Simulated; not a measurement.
CdS (P6_3mc), relaxed and computed with several functionals (plane waves, PAW).

```tsv
functional	a (Å)	c (Å)	V (Å³/atom)	gap (eV)	B₀ by P(V) fit (GPa)
LDA	4.072	19.931	23.85	0.97	67.9
PBE	4.193	20.517	26.03	1.06	53.3
HSE06	4.165	20.366	25.49	2.12	59.4
```

Built on a structure type that need not be the filed one of that space group: CdS, P6_3mc (Pearson symbol hP12). Not the usual ambient phase: CdS, P6_3mc (Pearson symbol hP12). All cells were relaxed under the symmetry of their starts (and spin orders); stability against distortions was not tested throughout. Scalar-relativistic: spin–orbit coupling is off unless named, which matters more the heavier the elements.

Potentials: the later of the program's two PAW sets.

The program is a plane-wave DFT code.
